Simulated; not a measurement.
Mg₂Si:
```yaml
crystal:
  lattice:
    - [0.00000, 3.16900, 3.16900]
    - [3.16900, 0.00000, 3.16900]
    - [3.16900, 3.16900, 0.00000]
  atoms:
    - { symbol: Si, position: [0.00000, 0.00000, 0.00000] }
    - { symbol: Mg, position: [0.25000, 0.25000, 0.25000] }
    - { symbol: Mg, position: [0.75000, 0.75000, 0.75000] }
```

Relaxed with r²SCAN.

Question: Give the Bader charges and basin volumes of the independent atoms, the unnamed program at the r²SCAN level (PAW).

Answer: 

| atom | Bader charge (e) | Bader volume (Å³) |
|---|---|---|
| Si1 | -3.11 | 49.4 |
| Mg2 | +1.56 | 7.1 |

Space group Fm-3m (fluorite or antifluorite type). The r²SCAN relaxation kept the symmetry of its start.

Potentials: the later of the program's two PAW sets.
